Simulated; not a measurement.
An unnamed-code run. Input:

Unnamed-code input:
```yaml
crystal:
  lattice:
    - [6.8626263671, 0.0, 0.0]
    - [-3.4313131836, 5.9432087706, 0.0]
    - [0.0, 0.0, 7.206865487]
  atoms:
    - { symbol: Al, position: [0.6666666667, 0.3333333333, 0.5] }
    - { symbol: Al, position: [0.3333333333, 0.6666666667, 0.5] }
    - { symbol: Si, position: [0.0, 0.0, 0.341831461] }
    - { symbol: Si, position: [0.0, 0.0, 0.658168539] }
    - { symbol: Te, position: [0.0, 0.6459143623, 0.7452428907] }
    - { symbol: Te, position: [0.0, 0.3540856377, 0.2547571093] }
    - { symbol: Te, position: [0.3540856377, 0.3540856377, 0.7452428907] }
    - { symbol: Te, position: [0.6459143623, 0.6459143623, 0.2547571093] }
    - { symbol: Te, position: [0.6459143623, 0.0, 0.7452428907] }
    - { symbol: Te, position: [0.3540856377, 0.0, 0.2547571093] }
kpoints:
  mp_grid: { grid: [5, 5, 4] }
  band_path:
    path:
      - [[0.0, 0.0, 0.0], [0.5, 0.0, 0.0], [0.3333333333, 0.3333333333, 0.0], [0.0, 0.0, 0.0], [0.0, 0.0, 0.5], [0.5, 0.0, 0.5], [0.3333333333, 0.3333333333, 0.5], [0.0, 0.0, 0.5]]  # Γ-M-K-Γ-A-L-H-A
      - [[0.5, 0.0, 0.5], [0.5, 0.0, 0.0]]  # L-M
      - [[0.3333333333, 0.3333333333, 0.5], [0.3333333333, 0.3333333333, 0.0], [0.3333333333, 0.3333333333, -0.5]]  # H-K-H_2
      - [VBM, CBM]
    npoints: 11
hamiltonian:
  xc: r2scan
  dispersion: d4
  pseudopotentials: { kind: paw }
scf:
  n_extra_bands: 20
  convergence: { dr2_threshold: 0.0000000001 }
  occupations: { method: fixed }
checkpoint: { write: static.run }
output:
  forces: true
  stress: true
  eigenvalues: true
  cutoff_correction: 700 eV
  dos:
    e_range: [-15.0, 12.0]
    de: 0.05
    nscf_kmesh: { grid: [7, 7, 6] }
    projected: { site_lists: { cell: [Al, Si, Te] } }
```

Output (shortened):

```
Pseudopotentials: kind: paw
Pseudopotential: Al, paw, valence charge 3
Pseudopotential: Si, paw, valence charge 4
Pseudopotential: Te, paw, valence charge 16
Functional definition: r2SCAN
Crystal: 10 atoms, lattice volume = 293.939 Å³
Basis set: ecut = 500 eV, 7479 PW (Γ), exchange–correlation on 216×216×216 points (64 copies of the dense FFT grid, shifted against one another)
Bands: 75, of which v1, the nominal top of the filled ones, is band 55 counted from 1 (54 counted from 0)
Symmetry: 12 space group operations
Space group: P-31m (ITA 162), of the structure as read, at distance tolerance 6.6e-5 Å
k-points: 17 of 100
PAW frozen core: Al, regenerated for the run's functional
PAW frozen core: Si, regenerated for the run's functional
PAW frozen core: Te, regenerated for the run's functional
Initial wavefunctions: pseudopotential atomic-orbital guess
Eigensolver: davidson
Functional: x = r2scan, c = r2scan; τ floored in thin density (d = 2e-4 eV/Å³)
SCF iter   1: F=—  HF=-44332.493988 eV  |F-HF|=—  |Δ(HF+E_count)|=         —  Δρ=3.80e-3  dr2=1.06e-1  dr2_τ=2.71e-2  ethr=1.77e-3  ⟨swp⟩=5.0  Hψ=4288  notcnv=0  defer=304
all-band conjugate gradients solve this SCF's bands
preconditioner: auto → Resta (q_TF=auto, 2.316 Å⁻¹)
SCF iter   2: F=—  HF=-44332.578373 eV  |F-HF|=—  |Δ(HF+E_count)|=   8.44e-2  Δρ=2.16e-3  dr2=1.87e-2  dr2_τ=2.11e-4  ethr=9.61e-5  ⟨swp⟩=2.6  Hψ=1849  notcnv=0  defer=306
SCF iter   3: F=—  HF=-44332.576599 eV  |F-HF|=—  |Δ(HF+E_count)|=   1.77e-3  Δρ=6.39e-4  dr2=9.64e-4  dr2_τ=3.99e-5  ethr=1.70e-5  ⟨swp⟩=2.9  Hψ=1630  notcnv=0  defer=306
SCF iter   4: F=—  HF=-44332.576682 eV  |F-HF|=—  |Δ(HF+E_count)|=   8.30e-5  Δρ=1.67e-4  dr2=6.92e-5  dr2_τ=1.85e-6  ethr=8.76e-7  ⟨swp⟩=2.0  Hψ=1461  notcnv=0  defer=306
SCF iter   5: F=—  HF=-44332.576696 eV  |F-HF|=—  |Δ(HF+E_count)|=   1.45e-5  Δρ=3.18e-5  dr2=3.43e-6  dr2_τ=1.12e-7  ethr=6.29e-8  ⟨swp⟩=2.0  Hψ=1372  notcnv=0  defer=282
SCF iter   6: F=—  HF=-44332.576710 eV  |F-HF|=—  |Δ(HF+E_count)|=   1.36e-5  Δρ=8.75e-6  dr2=3.48e-7  dr2_τ=1.21e-8  ethr=3.12e-9  ⟨swp⟩=2.5  Hψ=1951  notcnv=0  defer=264
SCF iter   7: F=—  HF=-44332.576710 eV  |F-HF|=—  |Δ(HF+E_count)|=   6.45e-8  Δρ=3.05e-6  dr2=3.85e-8  dr2_τ=4.82e-10  ethr=3.16e-10  ⟨swp⟩=2.0  Hψ=1951  notcnv=0  defer=263
SCF iter   8: F=—  HF=-44332.576710 eV  |F-HF|=—  |Δ(HF+E_count)|=   2.72e-8  Δρ=7.35e-7  dr2=2.00e-9  dr2_τ=4.34e-11  ethr=3.50e-11  ⟨swp⟩=2.0  Hψ=1441  notcnv=0  defer=264
SCF iter  10: F=-44332.576710 eV  HF=-44332.576710 eV  |F-HF|=4.37e-11  |Δ(HF+E_count)|=  7.28e-11  Δρ=4.15e-8  dr2=8.44e-12  dr2_τ=1.14e-13  ethr=1.00e-12  ⟨swp⟩=16.8  Hψ=8409  notcnv=0
SCF 1 converged in 10 iterations: F = -44332.576710 eV  dr2 = 8.44e-12
NSCF: frozen V_eff on 34 k-points
NSCF: frozen V_eff on 34 k-points
NSCF: frozen V_eff on 34 k-points
NSCF: frozen V_eff on 34 k-points
NSCF: frozen V_eff on 34 k-points
NSCF: frozen V_eff on 15 k-points
NSCF: frozen V_eff on 12 k-points
NSCF: frozen V_eff on 34 k-points
NSCF: frozen V_eff on 22 k-points
NSCF: frozen V_eff on 13 k-points
NSCF: frozen V_eff on 27 k-points
NSCF: frozen V_eff on 14 k-points
NSCF: frozen V_eff on 20 k-points
NSCF: frozen V_eff on 11 k-points
NSCF: frozen V_eff on 3 k-points
NSCF: frozen V_eff on 125 k-points
NSCF: frozen V_eff on 40 k-points
SCF converged after 10 iterations
Free energy (F): -44332.576710 eV
Harris-Foulkes:  -44332.576710 eV  (|F-HF|=4.37e-11)
Internal energy: -44332.576710 eV  (E = F + TS)
E sigma→0 (E₀):  -44332.576710 eV
Estimated correction to a cutoff of 700 eV: -0.005480 eV
Fermi energy:    6.618446 eV
--- Per-component energies (eV) ---
  E_band       = -1725.880531
  E_kinetic    = 1210.000913
  E_local      = -8696.471565  (includes V_loc(G=0)·N_el)
  E_nonlocal   = -1793.705241
  E_hartree    = 5350.642649
  E_xc         = -867.650456
  E_vxc        = -831.904374  (∫ρ·V_xc dr)
  E_paw        = -30104.497656  (= ΣΔE_a)
  E_vpaw       = -2362.413288  (= ΣTr[D̂ρ^β])
  E_aug_tail   = -0.000217  (compensation charges beyond the density's cutoff)
  E_vtau       = 47.327872  (kinetic-family band-sum trace: ∫τ·v_τ [+ j·A + Jᵃ·Aᵃ] dr)
  E_ewald      = -9430.981820
  E_disp       = -1.349368  (pairwise vdW)
  E_core_change = 1.436051  (= ΣΔE_core)
  E_smearing   =  0.000000  (= −TS)
  E_closure    =  0.000000  (closes the sum)
  Σ components = -44332.576710   (vs F -44332.576710, Δ=0.00e0)
  [band-id]    e_kinetic+e_local+e_nonlocal+2·e_hartree+e_vxc+e_vpaw+e_augmentation_tail+e_vtau = -1725.880601   (vs E_band -1725.880531, Δ=-6.99e-5)
--- Forces (eV/Å), atoms counted from 1 ---
  atom   1  Al     0.00000000     0.00000000     0.00000000
  atom   2  Al     0.00000000     0.00000000     0.00000000
  atom   3  Si     0.00000000     0.00000000     0.00181724
  atom   4  Si     0.00000000     0.00000000    -0.00181724
  atom   5  Te     0.00012776    -0.00022129     0.00023770
  atom   6  Te    -0.00012776     0.00022129    -0.00023770
  atom   7  Te     0.00012776     0.00022129     0.00023770
  atom   8  Te    -0.00012776    -0.00022129    -0.00023770
  atom   9  Te    -0.00025553     0.00000000     0.00023770
  atom  10  Te     0.00025553     0.00000000    -0.00023770
  max |Σ_I F_I| component: 7.82e-18 eV/Å
--- Stress (GPa, compression-positive) ---
        0.002814       0.000000       0.000000
        0.000000       0.002814       0.000000
        0.000000       0.000000      -0.000734
  P = ⅓ Tr σ = 0.0016 GPa (0.016 kbar)
  The stress holds the Pulay correction. Without it, at fixed plane waves, as pw.x and ABINIT print it: P = -0.0119 GPa
  The stress includes an estimate of the error left by incomplete SCF convergence (largest component 0.0000 GPa).
--- Band table (eV; the first three rows and the last of 17) ---
  k-point 0: bands = ["-30.3098", "-30.3098", "-30.3094", "-30.3094", "-30.3088", "-30.3084", "-30.2695", "-30.2695", "-30.2694", "-30.2694", "-30.2687", "-30.2683", "-30.2469", "-30.2461", "-30.2461", "-30.2451", "-30.2451", "-30.2446", "-30.1548", "-30.1524", "-30.1522", "-30.1522", "-30.1519", "-30.1519", "-30.1487", "-30.1473", "-30.1453", "-30.1453", "-30.1440", "-30.1440", "-6.2797", "-5.0710", "-3.9780", "-3.9780", "-3.9210", "-3.9210", "-1.8619", "0.5605", "1.0801", "1.1668", "2.6131", "2.6131", "2.6381", "2.6381", "3.3179", "4.7333", "4.7454", "4.7454", "5.3303", "5.3303", "6.1003", "6.3405", "6.3405", "6.5028", "6.5028", "8.1995", "8.4506", "9.5739", "10.2992", "10.2992", "11.0534", "11.7308", "11.7308", "12.2786", "12.2786", "12.3692", "12.9005", "12.9005", "13.2319", "13.7882", "13.8953", "13.8953", "13.8975", "13.9790", "14.7143"]
  k-point 1: bands = ["-30.3097", "-30.3097", "-30.3094", "-30.3094", "-30.3088", "-30.3084", "-30.2694", "-30.2694", "-30.2694", "-30.2694", "-30.2686", "-30.2684", "-30.2466", "-30.2460", "-30.2460", "-30.2453", "-30.2453", "-30.2449", "-30.1545", "-30.1527", "-30.1521", "-30.1521", "-30.1520", "-30.1520", "-30.1485", "-30.1474", "-30.1451", "-30.1451", "-30.1441", "-30.1441", "-6.2238", "-5.1756", "-3.9679", "-3.9679", "-3.9250", "-3.9250", "-1.8202", "0.4662", "1.1172", "1.4739", "2.4549", "2.4549", "2.5441", "2.5441", "3.1986", "4.7851", "5.0688", "5.0688", "5.4488", "5.5738", "5.5738", "6.3453", "6.3453", "6.5586", "6.5586", "8.5984", "8.8042", "9.5225", "10.1615", "10.1615", "11.1894", "11.4514", "11.4514", "11.5363", "11.5363", "11.7400", "12.0932", "12.0932", "12.7584", "13.6227", "13.7897", "14.1266", "14.1266", "14.7100", "14.8051"]
  k-point 2: bands = ["-30.3096", "-30.3096", "-30.3096", "-30.3096", "-30.3087", "-30.3084", "-30.2694", "-30.2694", "-30.2694", "-30.2694", "-30.2686", "-30.2684", "-30.2461", "-30.2456", "-30.2456", "-30.2456", "-30.2456", "-30.2454", "-30.1541", "-30.1531", "-30.1521", "-30.1521", "-30.1520", "-30.1520", "-30.1482", "-30.1477", "-30.1449", "-30.1449", "-30.1443", "-30.1443", "-6.1566", "-5.2894", "-3.9537", "-3.9537", "-3.9331", "-3.9331", "-1.7786", "0.3775", "1.1571", "1.8741", "2.3311", "2.3311", "2.4513", "2.4513", "3.0822", "4.3479", "5.3596", "5.3943", "5.3943", "5.7956", "5.7956", "6.3874", "6.3874", "6.6184", "6.6184", "9.0141", "9.1234", "9.4610", "9.9832", "9.9832", "10.6384", "10.9298", "10.9298", "10.9577", "10.9577", "11.8471", "11.9145", "11.9145", "12.1192", "13.6684", "14.1842", "14.2012", "14.2012", "14.8451", "14.8451"]
  k-point 16: bands = ["-30.3116", "-30.3111", "-30.3086", "-30.3085", "-30.3080", "-30.3079", "-30.2697", "-30.2696", "-30.2696", "-30.2694", "-30.2681", "-30.2681", "-30.2464", "-30.2462", "-30.2461", "-30.2456", "-30.2449", "-30.2448", "-30.1536", "-30.1531", "-30.1525", "-30.1525", "-30.1522", "-30.1514", "-30.1470", "-30.1463", "-30.1460", "-30.1454", "-30.1453", "-30.1443", "-5.5598", "-4.9958", "-4.6806", "-4.5961", "-4.2782", "-4.1079", "-0.9738", "0.5999", "1.4251", "1.8097", "2.3634", "2.7593", "3.0136", "3.7751", "3.9552", "4.2054", "4.2984", "4.9575", "5.1041", "5.1605", "5.3204", "5.9514", "6.0819", "6.3969", "6.4156", "8.4678", "8.8155", "8.9089", "9.3004", "10.1130", "10.2682", "10.5286", "10.9541", "11.1551", "11.4240", "11.6898", "11.9234", "12.4310", "12.6180", "13.3054", "13.8611", "14.4652", "14.6525", "14.8358", "14.9883"]
  band table: 75 of 75 bands, residual norms ≤ 1.0e-3 eV
```

Cost: very roughly 11 core-minutes on shared cores.

The workflow started from a Materials Project entry (that database holds measured and hypothetical structures alike); the Crystallography Open Database copy checked does not list it. Whether it is the stable phase at ambient conditions was not checked. The r²SCAN+D4 relaxation kept the symmetry of its start; whether a distortion lowers the energy is not shown. Spin–orbit coupling is left out wherever it is not named.

Potentials: the later of the program's two PAW sets.

The unnamed code is a plane-wave DFT program.
